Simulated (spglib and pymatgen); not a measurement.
## ZrS$_{2}$: one structure

Space group P-3m1 (No. 164); a = b = 3.6914 Å, c = 6.0411 Å, α = β = 90.00°, γ = 120.00°

```tsv
atom	site	symmetry	x	y	z
Zr	1a	-3m.	0.0000	0.0000	0.0000
S	2d	3m.	0.3333	0.6667	0.2379
```

### Question
List the spots of the zero-order Laue zone for the beam along [112].

### Answer
one of each Friedel pair, out to 0.94 1/Å (kinematic intensities, thin crystal, no double diffraction; above 0.5 % of the strongest):

```csv
hkl,g (1/Å),d (Å),I (%)
1 -1 0,0.313,3.197,24
1 1 -1,0.567,1.765,45
2 -2 0,0.626,1.598,6.7
0 2 -1,0.647,1.545,100
3 -1 -1,0.844,1.185,49
3 -3 0,0.938,1.066,43
```

Coordinates from mp-1186 of the Materials Project (computed, not measured). By spglib and pymatgen, symprec 0.01 Å.
